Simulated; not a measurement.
Ga₂O₃ in space group Cmcm (No. 63; Ga on 4c, Ga on 4a, O on 8f, O on 4c) under volume change, DFT-r²SCAN with PAW potentials, shape and atoms relaxed at each volume.

```json
[
 {"V (Å³/atom)": "8.391", "E − E(relaxed) (meV/atom)": "54.7", "P (GPa)": "23.56", "gap on the k-mesh (eV)": "3.16"},
 {"V (Å³/atom)": "8.668", "E − E(relaxed) (meV/atom)": "22.5", "P (GPa)": "14.04", "gap on the k-mesh (eV)": "2.83"},
 {"V (Å³/atom)": "8.944", "E − E(relaxed) (meV/atom)": "5.2", "P (GPa)": "6.26", "gap on the k-mesh (eV)": "2.55"},
 {"V (Å³/atom)": "9.221", "E − E(relaxed) (meV/atom)": "0.0", "P (GPa)": "0.00", "gap on the k-mesh (eV)": "2.32"},
 {"V (Å³/atom)": "9.498", "E − E(relaxed) (meV/atom)": "4.4", "P (GPa)": "-4.87", "gap on the k-mesh (eV)": "2.13"},
 {"V (Å³/atom)": "9.774", "E − E(relaxed) (meV/atom)": "16.1", "P (GPa)": "-8.53", "gap on the k-mesh (eV)": "2.00"},
 {"V (Å³/atom)": "10.051", "E − E(relaxed) (meV/atom)": "33.2", "P (GPa)": "-11.12", "gap on the k-mesh (eV)": "1.90"}
]
```

What does a third-order Birch–Murnaghan fit give for V₀, B₀ and B′?

V₀ = 9.22 Å³/atom, B₀ = 179 GPa, B′ = 7.2.

How does the gap respond to pressure near equilibrium?

dE_g/d ln V ≈ -6.8 eV, so dE_g/dP = −(dE_g/d ln V)/B₀ ≈ 38 meV/GPa (for the gap sampled on this mesh).

The workflow started from a Materials Project entry (that database holds measured and hypothetical structures alike); the Crystallography Open Database copy checked does not list it. It is not the phase usual at ambient conditions (β-Ga₂O₃, space group No. 12). Symmetry was held in the r²SCAN relaxation. At this level the phase is dynamically unstable (imaginary phonons). Spin–orbit coupling is left out wherever it is not named.

Potentials: the later of the program's two PAW sets.
